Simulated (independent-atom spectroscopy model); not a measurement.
Calculated: refractive index n = 1 − δ + i β from Henke atomic scattering factors, independent atoms; the tables cover 30 eV to 30 keV.

The intended calculation: La₂MnVO₆, density 6.188 g/cm³, photon energy 22162.9 eV.

**Question.** This was typed. What does the program do?

```yaml
formula: La6MnVO2
density: 6.188   # g/cm3
photon_energy: 22162.9   # eV
```

**Answer.** It runs and returns δ = 2.173e-06, β = 6.010e-08. The atom counts were typed in reverse order, La₆MnVO₂ for La₂MnVO₆. The sound input gives δ = 2.285e-06 and β = 4.666e-08.
